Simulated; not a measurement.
The cell below belongs to a search over invented structures; it isn't taken from experiment.

Input and command of a plane-wave DFT calculation:

```yaml
crystal:
  lattice:
    - [3.94817458, -6.66148325, 0.0]
    - [3.94817458, 6.66148325, 0.0]
    - [0.0, 0.0, 5.78953517]
  atoms:
    - { symbol: Au, position: [0.84200434, 0.15799566, 0.75] }
    - { symbol: Au, position: [0.15799566, 0.84200434, 0.25] }
    - { symbol: I, position: [0.64852874, 0.81571506, 0.25] }
    - { symbol: I, position: [0.35147126, 0.18428494, 0.75] }
    - { symbol: I, position: [0.81571506, 0.64852874, 0.75] }
    - { symbol: I, position: [0.18428494, 0.35147126, 0.25] }
    - { symbol: I, position: [0.33367658, 0.66632342, 0.75] }
    - { symbol: I, position: [0.66632342, 0.33367658, 0.25] }
basis:
  ecutwfc: 420
kpoints:
  mp_grid: { grid: [2, 2, 2] }
hamiltonian:
  xc: pbe
scf:
  occupations: { method: gaussian, width: 0.15 }
  lower_state_search: "off"
output:
  forces: true
  stress: true
  eigenvalues: true
relax:
  adjacent_minimum: "off"
  f_tol: 0.08
  max_steps: 16
  cell: { stress_tol: 0.8 }
```

```bash
dft run input.yaml --threads 1 --pin off --max-ram 2560MiB --backend cpu --events-out ev --progress --plain --runs-dir out
```

Processor: Intel(R) Xeon(R) Processor @ 2.50GHz (Skylake/Cascade Lake), 1 thread, on a host shared with other jobs.

Task: How long does it run, and how much memory does it take?

Result: About 10 min, peak memory 0.61 GiB. 
